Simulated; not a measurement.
Consider the following.

PbS:
```
CELL_PARAMETERS angstrom
      8.41783     0.00000     0.00000
      0.00000     4.20890     0.00000
      0.00000     0.00000     5.94817
ATOMIC_POSITIONS crystal
  Pb 0.12488 0.75000 0.74995
  Pb 0.87512 0.25000 0.25005
  Pb 0.37512 0.25000 0.24995
  Pb 0.62488 0.75000 0.75005
  S  0.87512 0.25000 0.75008
  S  0.12488 0.75000 0.24992
  S  0.62488 0.75000 0.25008
  S  0.37512 0.25000 0.74992
```

This is the r²SCAN+D4-relaxed structure.

Question: All from the unnamed program at the r²SCAN+D4 level (PAW), unless another level is named. Predict the Bader charges.

Answer: Pb +1.06, S -1.06 e.

The relaxed structure is rock salt (Fm-3m) to within tiny displacements, in a cell of Pnma symmetry. Spin–orbit coupling is left out wherever it is not named.

Potentials: the later of the program's two PAW sets.
